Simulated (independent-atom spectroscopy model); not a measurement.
## EuAl₃Pd₂: ion backscattering

Material: EuAl₃Pd₂, density 6.319 g/cm³ (from a DFT-relaxed cell). Simulated ion backscattering from a thin film (Rutherford cross sections with L'Ecuyer screening, mean atomic weights, no energy loss or resonances); ideal resolution, and atoms about as light as the ion give no peak.

Conditions: 1.5 MeV ⁴He ions, scattering angle 150°.

```csv
energy (keV),assignment,relative intensity,kinematic factor,cross section (b/sr)
859,Al,11.7,0.5724,0.429
1303,Pd,100.0,0.8690,5.52
1360,Eu,93.4,0.9064,10.3
```
